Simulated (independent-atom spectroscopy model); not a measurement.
## Cr₃PdN: microprobe k-ratios

Material: Cr₃PdN, density 8.106 g/cm³ (from a DFT-relaxed cell). k-ratios are calculated against notional pure-element standards by Monte Carlo with 8000 tracks; absorption is included, secondary fluorescence is not, and H to Be give no line. Absorption of lines under 1 keV comes from tables that are poor there, so their k-ratios are uncertain by tens of per cent; lines near an edge of the matrix are ill-defined too.

Beam 20 keV at normal incidence, take-off angle 40°.

```
 line  mass share (%)  k-ratio  k / mass fraction  escaping fraction  mean depth (nm)
Cr Kα            56.4    0.542               0.96               0.91              300
Pd Lα            38.5    0.361               0.94               0.82              340
 N Kα             5.1   0.0154               0.30               0.10              380
```

Run: 0.79 s of CPU time on 1 thread of Intel(R) Xeon(R) Processor @ 2.60GHz (shared host), peak memory 0.87 GiB. The time includes the standards where they had not yet been cached.
